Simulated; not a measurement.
Level of theory: DFT PBE, scalar-relativistic, plane waves, PAW.

Plane waves to 420 eV, a k mesh through Γ of 10×10×4 on the computed 6-atom cell and Gaussian smearing (0.10 eV); no spin polarisation.

```
CELL_PARAMETERS angstrom
3.41419 -0.00186 -0.03379
-0.00186 3.41030 0.00280
-0.10230 0.00849 10.39185
ATOMIC_POSITIONS crystal
Li 0.99605 0.98542 0.83939
Li 0.01385 0.00927 0.15797
Li 0.00657 0.98727 0.49493
Tl 0.50471 0.50434 0.32674
Tl 0.48861 0.51867 0.67948
Cd 0.49022 0.49503 0.00148
```

(1) Is this geometry at equilibrium? Which atom feels the largest force?

(2) Give all forces and the stress.

Spin–orbit coupling is left out, which can shift energies with elements as heavy as these.

Results:

(1) It isn't. Atom 5 (Tl) feels (0.05, -0.17, -0.25) eV/Å, 0.305 eV/Å in size.

(2)
| atom | Fx | Fy | Fz |
| --- | --- | --- | --- |
| Li1 | -0.030 | 0.141 | 0.110 |
| Li2 | -0.100 | -0.064 | 0.032 |
| Li3 | -0.032 | 0.104 | 0.113 |
| Tl4 | 0.026 | -0.035 | 0.030 |
| Tl5 | 0.047 | -0.165 | -0.252 |
| Cd6 | 0.089 | 0.019 | -0.033 |
Stress (GPa, compression positive):
```
 0.93  0.03  0.43
 0.03  0.94  0.02
 0.43  0.02 -0.78
```

Cost: the PBE single point behind this (6 atoms in its input) took 1.9 min (wall time) on one thread (processor not recorded). The program was a development build.
